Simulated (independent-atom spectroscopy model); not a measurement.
Peak areas are calculated for a homogeneous solid (computed cross sections, dipole angular factors, TPP-2M paths, tabulated binding energies of the elements, no chemical shifts). The TPP-2M gap parameter is set to 0, which shortens the paths if the solid is an insulator. Listed are full shells bound by more than 14 eV, with kinetic energy above 150 eV and area above 1 % of the strongest (a doublet is listed only if both partners pass the cuts on binding and kinetic energy, and then whole if its stronger partner passes 1 %); Auger lines and the 2s levels of N, O and F are left out, and shallow levels are bands in real solids. Conditions: photon energy 1486.7 eV, 54.7° between source and analyser; density 8.476 g/cm³.

Question: Which composition gives this spectrum?

```
binding energy (eV)  relative intensity
               16.8                 2.9
               19.3                 1.5
               29.2                10.6
               29.8                 7.3
               34.3                 1.5
               50.9                15.7
               55.7                 8.1
               87.1                 7.4
              102.5                23.5
              105.3                16.3
              120.8                29.0
              124.9                15.1
              180.1                14.5
              196.0                16.8
              205.8                 8.1
              274.7                 6.6
              335.2               100.0
              340.5                68.8
              532.3                71.9
              559.9                35.3
              671.6                24.0
              836.0                96.4
              853.0                65.5
             1128.0                29.1
             1209.0                11.3
             1217.0                94.9
             1248.1                45.7
```

In this model the signal per atom, relative to the largest, is 1.00 for the peak at 836.0, 0.492 for the peak at 1217.0, 0.519 for the peak at 335.2.

A. La₂Ge₂Pd
B. La₃Ge₄Pd₄
C. LaGe₂Pd₂
D. LaGePd

Answer: C. Assignments: 16.8 La 5p3/2, 19.3 La 5p1/2, 29.2 Ge 3d5/2, 29.8 Ge 3d3/2, 34.3 La 5s, 50.9 Pd 4p3/2, 55.7 Pd 4p1/2, 87.1 Pd 4s, 102.5 La 4d5/2, 105.3 La 4d3/2, 120.8 Ge 3p3/2, 124.9 Ge 3p1/2, 180.1 Ge 3s, 196.0 La 4p3/2, 205.8 La 4p1/2, 274.7 La 4s, 335.2 Pd 3d5/2, 340.5 Pd 3d3/2, 532.3 Pd 3p3/2, 559.9 Pd 3p1/2, 671.6 Pd 3s, 836.0 La 3d5/2, 853.0 La 3d3/2, 1128.0 La 3p3/2, 1209.0 La 3p1/2, 1217.0 Ge 2p3/2, 1248.1 Ge 2p1/2. Intensity over signal per atom gives La 96.4/1.00 ≈ 96, Ge 94.9/0.492 ≈ 190, Pd 100.0/0.519 ≈ 190, in the ratio 1 : 2 : 2.
